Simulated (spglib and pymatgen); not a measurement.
Space group Fm-3m (No. 225); a = 5.670 Å, b = 5.670 Å, c = 5.670 Å, α = 90.00°, β = 90.00°, γ = 90.00°

| atom | site | symmetry | x | y | z |
|---|---|---|---|---|---|
| Li | 8c | -43m | 0.2500 | 0.2500 | 0.2500 |
| S | 4a | m-3m | 0.0000 | 0.0000 | 0.0000 |

Problem. List all atoms of the conventional cell.

Solution. 12 atoms, in fractional coordinates:

| atom | x | y | z |
|---|---|---|---|
| Li | 0.2500 | 0.2500 | 0.2500 |
| Li | 0.2500 | 0.2500 | 0.7500 |
| Li | 0.2500 | 0.7500 | 0.2500 |
| Li | 0.2500 | 0.7500 | 0.7500 |
| Li | 0.7500 | 0.2500 | 0.2500 |
| Li | 0.7500 | 0.2500 | 0.7500 |
| Li | 0.7500 | 0.7500 | 0.2500 |
| Li | 0.7500 | 0.7500 | 0.7500 |
| S | 0.0000 | 0.0000 | 0.0000 |
| S | 0.0000 | 0.5000 | 0.5000 |
| S | 0.5000 | 0.0000 | 0.5000 |
| S | 0.5000 | 0.5000 | 0.0000 |

The structure is the DFT-relaxed one (GGA, GGA+U or r2SCAN) of Materials Project entry mp-1153. (spglib and pymatgen; tolerance 0.01 Å.)
